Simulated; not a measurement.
A distorted cell of Ge (space group I4_1/amd):

```
CELL_PARAMETERS angstrom
     -5.07762     5.07762     2.77878
      0.00000     0.00000     2.77878
      0.00000     5.07762     0.00000
ATOMIC_POSITIONS crystal
  Ge 0.50000 0.75000 0.51838
  Ge 0.00000 0.75000 0.48162
  Ge 0.00000 0.50000 0.98162
  Ge 0.50000 0.50000 0.01838
```

Calculation: LDA (plane waves to 420 eV, PAW, scalar-relativistic). k mesh 19×19×19 (Γ-centred), Fermi-Dirac smearing 0.05 eV. Stress and pressure are positive under compression. With partly filled bands, energies and forces of such displacements shift with the k mesh and the smearing. Ge was relaxed with its symmetry unable to fall. This structure of Ge comes from the Materials Project and wasn't matched to a measured cell, so whether it has been observed is unchecked; the measured ambient cells at hand have space group No. 227.

What forces act on the atoms (eV/Å, Cartesian)?


```tsv
atom	Fx	Fy	Fz
Ge1	0.000	-0.089	0.012
Ge2	0.000	0.089	0.012
Ge3	0.000	0.089	-0.012
Ge4	0.000	-0.089	-0.012
```

(For displaced atoms, the force is minus the slope of the energy, and its curvature is a force constant, which sets phonon frequencies.)
